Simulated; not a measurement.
A starting guess for NbSnS:

```xyz
6
Lattice="3.9064 0.0000 0.0000 0.0000 3.9064 0.0000 0.0000 0.0000 8.9219" Properties=species:S:1:pos:R:3 pbc="T T T"
Nb     0.0000     1.9532     6.5204
Nb     1.9532     0.0000     2.4015
Sn     0.0000     0.0000     0.0000
Sn     1.9532     1.9532     0.0000
S      1.9532     0.0000     5.5542
S      0.0000     1.9532     3.3677
```

Spin-polarised; directions of the starting spins, atom by atom: ↑ ↑ 0 0 0 0.

Question: What pressure and largest force component does PBE in a plane-wave PAW code find here?

Answer: -10.7 GPa and 0.19 eV/Å.

Question: Cell and atoms are relaxed under the start's symmetry. What changes?

Answer: The volume shrinks by 14.2 % and the energy changes by -234 meV/atom; space group P4/nmm. Structure at the end of this first relaxation, on a coarse k-mesh:
```xyz
6
Lattice="3.8844 0.0000 0.0000 0.0000 3.8844 0.0000 0.0000 0.0000 7.7450" Properties=species:S:1:pos:R:3 pbc="T T T"
Nb     0.0000     1.9422     5.4878
Nb     1.9422     0.0000     2.2572
Sn     0.0000     0.0000     0.0000
Sn     1.9422     1.9422     0.0000
S      1.9422     0.0000     4.8150
S      0.0000     1.9422     2.9300
```

The start of the workflow was typed in or built on a structure type; neither database checked (COD, Materials Project) lists it. Its standing as an ambient phase is unchecked. The cell was relaxed with PBE under the symmetry of its start; whether a distortion lowers the energy is not shown. The workflow began spin-polarised and lost its moments. Spin–orbit coupling is left out wherever it is not named.

Potentials: the later of the program's two PAW sets.
